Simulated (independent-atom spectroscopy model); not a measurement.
**X-ray reflectivity of SnO₂ / Rh / Cr / CeO₂ / Si**

Model calculation of the specular X-ray reflectivity by Parratt recursion with Névot-Croce roughness and Henke factors; no beam divergence or background; θ is the grazing angle of incidence, not 2θ. Photon energy 8047.8 eV; layers from the top.

```
layer  density (g/cm³)  thickness (nm)  roughness of its top (nm)
 SnO₂             6.51            22.7                       0.99
   Rh            11.75              33                       0.66
   Cr             6.58            42.1                       0.22
 CeO₂             6.42            8.71                        0.3
   Si             2.33       substrate                       0.41
```

(θ (°), log₁₀ R): (0.060, -0.01), (0.070, -0.02), (0.080, -0.02), (0.090, -0.02), (0.100, -0.02), (0.110, -0.03), (0.120, -0.03), (0.130, -0.03), (0.140, -0.03), (0.150, -0.04), (0.160, -0.04), (0.170, -0.04), (0.180, -0.05), (0.190, -0.05), (0.200, -0.05), (0.210, -0.06), (0.220, -0.06), (0.230, -0.07), (0.240, -0.07), (0.250, -0.08), (0.260, -0.09), (0.270, -0.09), (0.280, -0.10), (0.290, -0.12), (0.300, -0.13), (0.310, -0.15), (0.320, -0.17), (0.330, -0.21), (0.340, -0.26), (0.350, -0.34), (0.360, -0.51), (0.370, -0.90), (0.380, -1.71), (0.390, -0.98), (0.400, -0.60), (0.410, -0.49), (0.420, -0.49), (0.430, -0.56), (0.440, -0.73), (0.450, -1.04), (0.460, -1.48), (0.470, -1.53), (0.480, -1.33), (0.490, -1.19), (0.500, -1.06), (0.510, -1.04), (0.520, -1.13), (0.530, -1.29), (0.540, -1.41), (0.550, -1.44), (0.560, -1.50), (0.570, -1.78), (0.580, -2.37), (0.590, -3.52), (0.600, -3.15), (0.610, -2.65), (0.620, -2.73), (0.630, -2.65), (0.640, -2.09), (0.650, -1.82)

The reflectivity stays below one half from 0.35° on. Away from its ends the grid shows 4 minima deeper than 0.02 in log₁₀ R, and log₁₀ R is -1.8 at 0.65°.
